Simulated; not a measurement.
In DFT-r²SCAN with PAW potentials, Si in the hexagonal phase (P6_3/mmc; Si on 4f) relaxes to a = 3.832 Å, c = 6.341 Å. Si has 4 nearest neighbours from 2.35 Å (tetrahedral).

The Kohn–Sham gap is 0.61 eV (indirect). The valence maximum lies at Γ and the conduction minimum at M (3 equivalent valleys). The screened hybrid HSE06 puts the gap at 0.97 eV. The electron mass is 0.11, 1.1, 1.1 mₑ (principal values).

The bulk modulus is 96.6 GPa. The relaxed-ion elastic constants in GPa are C11 = 198, C12 = 53.1, C13 = 35.6, C33 = 226, C44 = 53.5. The elastic constants imply a Debye temperature near 654 K. Perturbation theory gives ε∞ = 11.4 (xx = yy), 12.4 (zz). The phonon dispersion is stable (no imaginary branch). The highest mode at Γ lies at 15.39 THz.

The workflow started from a Materials Project entry (that database holds measured and hypothetical structures alike); the Crystallography Open Database copy checked does not list it. It is not the phase usual at ambient conditions (space group No. 227). The r²SCAN relaxation kept the symmetry of its start.

Potentials: the later of the program's two PAW sets.
